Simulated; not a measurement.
Here is the system:

LiCl:
```
LiCl
1.0
    0.00000     2.48211     2.48211
    2.48211     0.00000     2.48211
    2.48211     2.48211     0.00000
Li Cl
1 1
Direct
  0.00000   0.00000   0.00000
  0.50000   0.50000   0.50000
```

This is the LDA-relaxed structure.

Problem. All from the unnamed program at the LDA level (PAW), unless another level is named. Give the Born charges (a third of the trace).

Solution. Li +1.16, Cl -1.16 e.

Problem. Next, the static dielectric constant ε0 (ions relaxed, cell fixed)?

Solution. 10.4.

Problem. Next, the electronic dielectric constant ε∞ (DFPT)?

Solution. 3.18.

Space group Fm-3m (rock salt). Symmetry was held in the LDA relaxation.

Potentials: the earlier of the program's two PAW sets. The files were generated under PBE; for other functionals the program regenerates the frozen cores, and for LDA and PBEsol the local potential too.
